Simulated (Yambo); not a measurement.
Material: GeSi (zinc blende, space group F-43m, No. 216) under isotropic strain of -3 % on all lattice vectors; a = b = c = 3.7987 Å, α = β = γ = 60.00° (2 atoms in the cell). The PBEsol cell relaxed from Materials Project entry mp-1219182 was given an isotropic strain of -3 % on all lattice vectors, and the atoms were relaxed again.

With PBE (stringent potentials; Quantum ESPRESSO, PseudoDojo norm-conserving, 124 Ry, scalar-relativistic), the gap between the mesh's edge points (Γ → X) is 0.430 eV.

Problem. What does a G0W0 run in Yambo give for it (4×4×4 Γ-centred k mesh, bands 5 to 189 and a 15 Ry block in the screening, 189 bands in G with the Bruneval-Gonze terminator, plasmon pole fitted at 27.2 eV)?

Solution. The correction is 0.511 eV, giving 0.941 eV, 2.2 times the PBE value.  Convergence of the G0W0 settings was not tested. Spin-orbit splittings are left out.

The structure is a Materials Project entry; no match was found in the copy of COD used, and its stability was not checked.
